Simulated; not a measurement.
ScAs$_{4}$Ge$_{2}$ as a free-standing sheet: computed properties

ScAs4Ge2:
```yaml
crystal:
  lattice:
    - [3.84332, 0.00000, 0.00000]
    - [-1.92166, 3.32842, 0.00000]
    - [0.00000, 0.00000, 47.00000]
  atoms:
    - { symbol: As, position: [0.33333, 0.66667, 0.39152] }
    - { symbol: Ge, position: [0.66667, 0.33333, 0.41556] }
    - { symbol: As, position: [0.66667, 0.33333, 0.46692] }
    - { symbol: Sc, position: [0.00000, 0.00000, 0.50000] }
    - { symbol: As, position: [0.33333, 0.66667, 0.53308] }
    - { symbol: Ge, position: [0.33333, 0.66667, 0.58444] }
    - { symbol: As, position: [0.66667, 0.33333, 0.60848] }
```
Free-standing layer in the xy plane with vacuum along z and no interaction between images.

Method: PBE (plane waves, PAW). Lattice and atoms are relaxed at this level; other levels are named.

**Structure**

```yaml
In-plane lattice: a = 3.843 Å
distance_between_the_outermost_nuclei: 10.20 Å
```

**Electronic structure**

```yaml
electronic_character: metallic
work_function: 5.07 eV
Gap with spin–orbit coupling: none
```

**Phonons**

```yaml
highest_zone_centre_frequency: 293 cm^-1
Dynamical stability at Γ: no clearly imaginary mode
```

Space group P-3m1 (MA2Z4 (octahedral core, outer Z over the far inner Z)-type). The layer was typed in or built on a layer type; whether it exists free-standing was not checked. Symmetry was held in the PBE relaxation. The workflow began spin-polarised and lost its moments. The cell computed holds one Sc atom, so antiferromagnetic order between Sc atoms was not within reach. As this level gives no gap, phonon frequencies hold no LO–TO term and depend on the k-mesh and smearing (Fermi–Dirac, 0.1 eV here). Scalar-relativistic: spin–orbit coupling is off unless named, which matters more the heavier the elements.

Potentials: the later of the program's two PAW sets.
